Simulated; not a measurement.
# Energy landscape near a Rb₃Na structure

These are results of an electronic-structure code, DFT PBEsol, scalar-relativistic, plane waves, PAW, not measurements.

Settings: cutoff 420 eV, Γ-centred mesh 6×6×6 on the computed 4-atom cell, Gaussian smearing of 0.10 eV; no spin polarisation.

Reference cell:

```
Rb Na
1.0
     6.76060    0.00000    0.00000
     0.00000    6.76060    0.00000
     0.00000    0.00000    6.76060
Rb Na
3 1
Direct
  0.00000 0.50000 0.50000
  0.50000 0.00000 0.50000
  0.50000 0.50000 0.00000
  0.00000 0.00000 0.00000
```

Each variant moves atoms of this cell by the vectors given, if any (Å), and then applies a symmetric strain (tensor components, Cartesian axes). The reference cell isn't relaxed at this level. Energies are per atom at zero smearing, counted from the lowest variant. Pressure is positive in compression.

1. strain (xx yy zz yz xz xy, %) -1.32 -1.32 -1.32 0.00 0.00 0.00
2. strain (xx yy zz yz xz xy, %) -1.61 -1.61 -1.61 0.00 0.00 0.00
3. strain (xx yy zz yz xz xy, %) 0.19 -1.31 0.19 -0.07 0.37 0.07; moves: Rb1 (-0.013, 0.209, 0.045); Rb2 (-0.024, -0.376, 0.024); Rb3 (-0.045, 0.209, 0.013); Na4 (0.082, -0.042, -0.082)
4. strain (xx yy zz yz xz xy, %) 2.01 2.01 2.01 0.00 0.00 0.00
5. strain (xx yy zz yz xz xy, %) 2.55 2.55 2.55 0.00 0.00 0.00
6. strain (xx yy zz yz xz xy, %) -1.57 -1.57 4.43 0.00 0.00 0.00; moves: Rb1 (0.000, 0.000, 0.212); Rb2 (0.000, 0.000, -0.212)
7. strain (xx yy zz yz xz xy, %) 2.31 2.31 2.31 0.00 0.00 0.00
8. strain (xx yy zz yz xz xy, %) 4.44 4.44 4.44 0.00 0.00 0.00

```tsv
variant	ΔE (meV/atom)	P (GPa)	largest force (eV/Å)	space group
1	0.3	-0.10	0.00	Pm-3m
2	0.0	-0.07	0.00	Pm-3m
3	28.5	-0.09	0.33	Cm
4	12.0	-0.36	0.00	Pm-3m
5	15.0	-0.39	0.00	Pm-3m
6	9.0	-0.24	0.05	P-4m2
7	13.6	-0.38	0.00	Pm-3m
8	27.9	-0.49	0.00	Pm-3m
```

Run times: 8 timed runs behind this (PBEsol single point; inputs of 4 atoms) took 5.4 to 29 s of wall time each (median 7.5 s), on one thread (processor not recorded). The program was a development build.
